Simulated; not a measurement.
SnMo2C:
```yaml
crystal:
  lattice:
    - [3.15805, 0.00000, 0.00000]
    - [-1.57903, 2.73496, 0.00000]
    - [0.00000, 0.00000, 13.37251]
  atoms:
    - { symbol: Sn, position: [0.33333, 0.66667, 0.75000] }
    - { symbol: Sn, position: [0.66667, 0.33333, 0.25000] }
    - { symbol: Mo, position: [0.33333, 0.66667, 0.08106] }
    - { symbol: Mo, position: [0.66667, 0.33333, 0.58106] }
    - { symbol: Mo, position: [0.66667, 0.33333, 0.91894] }
    - { symbol: Mo, position: [0.33333, 0.66667, 0.41894] }
    - { symbol: C, position: [0.00000, 0.00000, 0.00000] }
    - { symbol: C, position: [0.00000, 0.00000, 0.50000] }
```

Relaxed with PBEsol. Special points in fractions of this cell's reciprocal vectors: Γ (0.000, 0.000, 0.000); M (0.500, 0.000, 0.000); K (0.333, 0.333, 0.000); A (0.000, 0.000, 0.500); L (0.500, 0.000, 0.500); H (0.333, 0.333, 0.500).

List the band energies nearest the Fermi level at these points for the unnamed program at the PBEsol with spin–orbit coupling level (PAW).

In eV from the Fermi level; about four levels below and three above (degenerate sets whole), none deeper than 8.9 eV; points with the same levels are listed once.

```csv
k,below,above
Γ,-0.26 -0.26 -0.25 -0.25,1.05 1.05 1.06 1.06
M,-3.00 -3.00 -0.09 -0.09,0.16 0.16 0.46 0.46
K,-0.05 -0.05 -0.04 -0.04,0.15 0.15 1.40 1.40
A,-0.35 -0.35 -0.35 -0.35 -0.35 -0.35 -0.35 -0.35,1.06 1.06 1.06 1.06
L,-3.00 -3.00 -3.00 -3.00,0.17 0.17 0.17 0.17
H,-1.17 -1.17 -1.10 -1.10,0.43 0.43 0.45 0.45
```

Space group P6_3/mmc. The start of the workflow was typed in or built on a structure type; neither database checked (COD, Materials Project) lists it. Whether it is the stable phase at ambient conditions was not checked. The cell was relaxed with PBEsol under the symmetry of its start; its stability against distortions is not shown here. The run is not spin-polarised.

Potentials: the earlier of the program's two PAW sets. The files were generated under PBE; for other functionals the program regenerates the frozen cores, and for LDA and PBEsol the local potential too.
